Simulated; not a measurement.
An input:

Input:
```yaml
crystal:
  lattice:
    - [-1.6888269307, 1.6888269307, 2.2406353014]
    - [1.6888269307, -1.6888269307, 2.2406353014]
    - [1.6888269307, 1.6888269307, -2.2406353014]
  atoms:
    - { symbol: In, position: [0.0, 0.0, 0.0] }
kpoints:
  mp_grid: { grid: [17, 17, 17] }
basis: { xc_grid: 2 }
hamiltonian:
  xc: pbesol
  pseudopotentials: { kind: paw }
scf:
  occupations: { method: gaussian, width: 0.1 }
relax:
  f_tol: 0.01
  max_steps: 60
  cell: { stress_tol: 0.008 }
output: { eigenvalues: true }
```

Task: How many symmetry operations and irreducible k-points will the run report?

Result: 16 operations, 405 of 4913 k-points.

Task: With a cutoff of 420 eV, how many plane waves at Γ?

Result: 515.

It took around 40 core-seconds (rough) on shared server cores.

Space group I4/mmm (body-centred tetragonal). Its axis ratio c/a = 1.33 departs by over 6 % from that of the usual cell of this phase: another minimum, or an error of the functional. The cell was relaxed with PBEsol under the symmetry of its start; its stability against distortions is not shown here.

Potentials: the later of the program's two PAW sets.

The program is a plane-wave DFT code.
